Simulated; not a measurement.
## How far is this NbTe8Mo3 from the hull?

All numbers below come from DFT PBE, scalar-relativistic, plane waves, PAW. All cells share a 420 eV cutoff and Γ-centred k meshes spaced at most about 0.3 Å⁻¹ (about 0.25 or finer for metals, 2π included). No spin polarisation.

The zero of energy is the elements' standard structures at the same level; no fitted shifts are applied.

Temperature and zero-point effects are left out. No dispersion correction is applied, so the spacing and binding between layers, chains or molecules are poorly described (NbTe8Mo3 P-3m1, Te2Mo P6_3/mmc, NbTe2 C2/m). Spin–orbit coupling, which can matter for Te, is left out. The reference form of Te is held partly by dispersion forces, which this level lacks.

The competitors are the elements and 10 reference phases of this chemical system (from databases or known types, among them Nb2Te3, Nb3Te, Nb3Te4, Nb5Te4, NbTe, NbTe2, NbTe4, Te2Mo), relaxed at the same level; other known phases may be missing.

The candidate was reached from: Nb/Mo ordered on a cell of NbTe2.

```
CELL_PARAMETERS angstrom
7.11119 0.00000 0.00000
-3.55560 6.15847 0.00000
0.00000 0.00000 7.97324
ATOMIC_POSITIONS crystal
Nb 0.00000 0.00000 0.00000
Te 0.33333 0.66667 0.77175
Te 0.33751 0.16876 0.76660
Te 0.83124 0.66249 0.76660
Te 0.83124 0.16876 0.76660
Te 0.16876 0.83124 0.23340
Te 0.16876 0.33751 0.23340
Te 0.66249 0.83124 0.23340
Te 0.66667 0.33333 0.22825
Mo 0.00000 0.50000 0.00000
Mo 0.50000 0.50000 0.00000
Mo 0.50000 0.00000 0.00000
```

Question: Is it stable, and against what?

Answer: Not stable. Its formation energy is -0.188 eV/atom. The lowest competing mixture at this composition is this:

| phase | space group | source | share of atoms | ΔE_f (eV/atom) |
| --- | --- | --- | --- | --- |
| Te2Mo | P6_3/mmc (No. 194) | Materials Project | 0.7500 | -0.267 |
| NbTe2 | C2/m (No. 12) | COD | 0.2500 | -0.462 |

The mixture lies at -0.316 eV/atom, and the candidate lies 128 meV/atom above it. The candidate matches no cell in the subsets of the Crystallography Open Database and the Materials Project at hand. It is metastable at best. Whether it is a true minimum wasn't tested by phonons.
